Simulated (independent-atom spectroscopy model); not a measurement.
## Data sheet for MoS₂ from an independent-atom model

Density 5.06 g/cm³ (nominal value); formula mass 160 g/mol; mass fractions Mo 59.9 %, S 40.1 %.

**Electron-excited X-ray lines.** Simulated for a thin foil from relativistic binary-encounter-Bethe cross sections with tabulated yields, Coster-Kronig feeding and branching; no absorption or detector response. Only a fixed set of main lines is modelled (Kα, Kβ; from Sc Lℓ, Lη, Lα, Lβ1-4,6,15, Lγ1-3; from Gd Mα and Mβ, which are rough), and Siegbahn partners within 80 eV are merged at their weighted mean. Lines under 0.5 % are left out.

Conditions: 200 keV beam, spectrum up to 20 keV.

```
energy (keV)  assignment  relative intensity
       2.016       Mo Lℓ                 2.2
       2.120       Mo Lη                0.67
       2.293    Mo Lα1,2                58.6
       2.307     S Kα1,2               100.0
       2.395      Mo Lβ1                21.1
       2.464     S Kβ1,3                 6.2
       2.467    Mo Lβ3,4                 4.7
       2.518   Mo Lβ2,15                 2.0
       2.623      Mo Lγ1                0.73
       2.831    Mo Lγ2,3                0.73
      17.374      Mo Kα2                 8.9
      17.479      Mo Kα1                16.9
      19.601    Mo Kβ1,3                 4.3
      19.965      Mo Kβ2                0.65
```

**Photoelectron survey.** Peak areas are calculated for a homogeneous solid (computed cross sections, dipole angular factors, TPP-2M paths, tabulated binding energies of the elements, no chemical shifts). The TPP-2M gap parameter is 1.2 eV. Listed are full shells bound by more than 14 eV, with kinetic energy above 150 eV and area above 1 % of the strongest (a doublet is listed only if both partners pass the cuts on binding and kinetic energy, and then whole if its stronger partner passes 1 %); Auger lines and the 2s levels of N, O and F are left out, and shallow levels are bands in real solids.

Conditions: photon energy 1486.7 eV, 54.7° between source and analyser.

```tsv
binding energy (eV)	assignment	relative intensity
35.5	Mo 4p3/2	17.3
37.6	Mo 4p1/2	8.9
63.2	Mo 4s	8.7
162.5	S 2p3/2	41.2
163.6	S 2p1/2	21.1
227.9	Mo 3d5/2	100.0
230.9	S 2s	52.0
231.1	Mo 3d3/2	68.8
394.0	Mo 3p3/2	97.1
411.6	Mo 3p1/2	48.9
506.3	Mo 3s	35.7
```

**X-ray optical constants.** Calculated from Henke scattering factors for independent atoms, n = 1 − δ + iβ; rough below about 100 eV and near edges. The attenuation length counts photoabsorption alone, and no critical angle is given where β exceeds 0.3 δ.

| hν (eV) | δ | β | attenuation length (μm) | critical angle (°) |
| --- | --- | --- | --- | --- |
| 183.3 | 6.231e-03 | 8.944e-03 | 0.0602 | – |
| 1253.6 | 5.520e-04 | 9.609e-05 | 0.819 | 1.90 |
| 1486.7 | 3.890e-04 | 5.346e-05 | 1.24 | 1.60 |
| 1710 | 2.899e-04 | 3.289e-05 | 1.75 | 1.38 |
| 2260 | 1.523e-04 | 1.231e-05 | 3.55 | 1.00 |
| 3780 | 6.686e-05 | 1.279e-05 | 2.04 | 0.663 |
| 6930.3 | 2.046e-05 | 1.368e-06 | 10.4 | 0.367 |
| 8750 | 1.277e-05 | 5.685e-07 | 19.8 | 0.290 |
| 9251.7 | 1.140e-05 | 4.605e-07 | 23.2 | 0.274 |
| 22162.9 | 1.948e-06 | 8.835e-08 | 50.4 | 0.113 |

The total electron density is 1.41 per Å³.

**Photon attenuation.** Calculated by the mixture rule from the Elam, Ravel and Sieber tables (narrow beam).

| hν (keV) | μ/ρ (cm²/g) | half-value layer (mm) | photo (%) | coherent (%) | incoherent (%) |
| --- | --- | --- | --- | --- | --- |
| 1.96 | 766.9 | 0.00179 | 99.4 | 0.6 | 0.0 |
| 4.81 | 516.2 | 0.00265 | 99.4 | 0.6 | 0.0 |
| 10 | 71.48 | 0.0192 | 97.6 | 2.3 | 0.1 |
| 15 | 23.31 | 0.0588 | 95.1 | 4.5 | 0.4 |
| 30 | 17.69 | 0.0774 | 97.1 | 2.2 | 0.7 |
| 50 | 4.454 | 0.308 | 93.0 | 4.0 | 3.0 |
| 122 | 0.4709 | 2.91 | 65.7 | 8.0 | 26.2 |
| 300 | 0.1264 | 10.8 | 17.8 | 5.5 | 76.7 |
| 356 | 0.1102 | 12.4 | 12.7 | 4.6 | 82.8 |
